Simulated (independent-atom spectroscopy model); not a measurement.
Calculated thin-foil intensities (RBEB ionisation, xraylib yields and rates) for an ideal detector. Only a fixed set of main lines is modelled (Kα, Kβ; from Sc Lℓ, Lη, Lα, Lβ1-4,6,15, Lγ1-3; from Gd Mα and Mβ, which are rough), and Siegbahn partners within 80 eV are merged at their weighted mean. Lines under 0.5 % are left out. Conditions: 120 keV beam, spectrum up to 10 keV.

Problem. Every element of the compound shows at least one peak. Which elements are present, and in what ratio?

```tsv
energy (keV)	relative intensity
0.525	65.8
2.996	100.0
3.147	58.3
5.228	5.6
5.722	2.5
5.829	0.55
6.090	0.93
```

In this model the signal per atom, relative to the largest, is 0.296 for the peak at 0.525, 1.00 for the peak at 2.996, 0.507 for the peak at 5.228.

Solution. NdTh₉O₂₀. Assignments: 0.525 O Kα1,2, 2.996 Th Mα1,2, 3.147 Th Mβ, 5.228 Nd Lα1,2, 5.722 Nd Lβ1, 5.829 Nd Lβ3, 6.090 Nd Lβ2,15. Intensity over signal per atom gives O 65.8/0.296 ≈ 220, Th 100.0/1.00 ≈ 100, Nd 5.6/0.507 ≈ 11, in the ratio 20 : 9 : 1.
